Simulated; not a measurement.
# CmGe in the CrB-type structure

Method: PBE+U (U_eff = 4 eV on Cm 5f), scalar-relativistic; collinear spin; PAW, 420 eV, 8×8×8 k-mesh, Gaussian smearing of 0.05 eV. The datasets are the program's generated set soft_2.

```
Cm Ge
1.0
     2.17476   -5.52313    0.00000
     2.17476    5.52313    0.00000
     0.00000    0.00000    4.07051
Cm Ge
2 2
Direct
  0.85870 0.14130 0.25000
  0.14130 0.85870 0.75000
  0.58039 0.41961 0.25000
  0.41961 0.58039 0.75000
```

The structure was built from a prototype; whether the compound forms in it isn't claimed.

The geometry is fixed. Moments are started on Cm in several ways. Signs follow the order of those atoms. q is the propagation vector of an order in a doubled cell, in units of this cell's reciprocal vectors; doubled cells take an equivalent mesh or are counted from a ferromagnetic run in the same cell, unless said otherwise. Energies count from the first row, the state in which the cell was relaxed.

The starts:
- ferromagnetic
- no spin polarisation
- antiferromagnetic in the cell, signs +-
- antiparallel, q = (0, 0, 1/2), signs ++--

Task: Which start ends lowest?

Result: Lowest: ferromagnetic, though «antiparallel, q = (0, 0, 1/2), signs ++--» lies within 1.3 meV/atom, too near to part.

```tsv
start	largest typed moment (μB)	ΔE (meV/atom)	gap on the mesh (eV)	P (GPa)	final spin moments (μB)
ferromagnetic	7.71*	0.0	metal	0.0	Cm 7.01
no spin polarisation	0.00	3210.1	metal	2.4	none
antiferromagnetic in the cell, signs +-	7.00*	19.1	metal	0.2	Cm 6.94, -6.94
antiparallel, q = (0, 0, 1/2), signs ++--	7.00*	1.3	metal	0.1	Cm 6.99, -6.99
```

A star marks runs that didn't start from the typed moments alone: they went on from the state of an earlier run.

2 further starts are left out (unconverged or without a whole record).

The program noted a lower state or an instability beside: antiferromagnetic in the cell, signs +-. The lower rows of the table may be what it saw.

The atoms aren't at rest in: no spin polarisation (forces up to 0.54 eV/Å); antiferromagnetic in the cell, signs +- (forces up to 0.16 eV/Å); antiparallel, q = (0, 0, 1/2), signs ++-- (forces up to 0.15 eV/Å), so relaxing would lower these rows.

The row without spin polarisation prices the pairing of the open shell's electrons, in one of several fillings that the shell can take under U, not a magnetic ordering energy.

Only orders that fit these small cells were tried, so the real crystal's order may be another.

Scalar-relativistic only: spin–orbit splittings of the heavy atoms' levels are missing. Site moments are of spin, integrated over atomic spheres.

The state of the open shells isn't shown to be the lowest.

Cost: 6 of the runs behind this (inputs of 4 to 8 atoms) took 16 to 52 s of wall time each (median 34 s), on 2 threads (processor not recorded). Among them: PBE+U single point (4 runs, 4 to 8 atoms), 16 to 52 s each; PBE+U fixed-volume relaxation (4 atoms), 43 s. This isn't a like-for-like benchmark. The program was a development build.
